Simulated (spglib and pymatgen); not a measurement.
CsCdF3: cubic, a = 4.4868 Å, b = 4.4868 Å, c = 4.4868 Å, α = 90.00°, β = 90.00°, γ = 90.00°.

### Question
Compute d for (0 3 -2) and (023) and their interplanar angle.

### Answer
d(0 3 -2) = 1.244 Å, d(023) = 1.244 Å, angle between normals 90.0°; both lie in the zone [100].

### Question
Give the spacings of the planes (2 -1 1) and (1 0 -1) and the angle between them.

### Answer
d(2 -1 1) = 1.832 Å, d(1 0 -1) = 3.173 Å, angle between normals 73.2°; both lie in the zone [131].

### Question
Give the spacings of the planes (233) and (0 -2 3) and the angle between them.

### Answer
d(233) = 0.957 Å, d(0 -2 3) = 1.244 Å, angle between normals 79.8°; both lie in the zone [15 -6 -4].

Coordinates from mp-8399 of the Materials Project (computed, not measured). (spglib and pymatgen; tolerance 0.01 Å.)
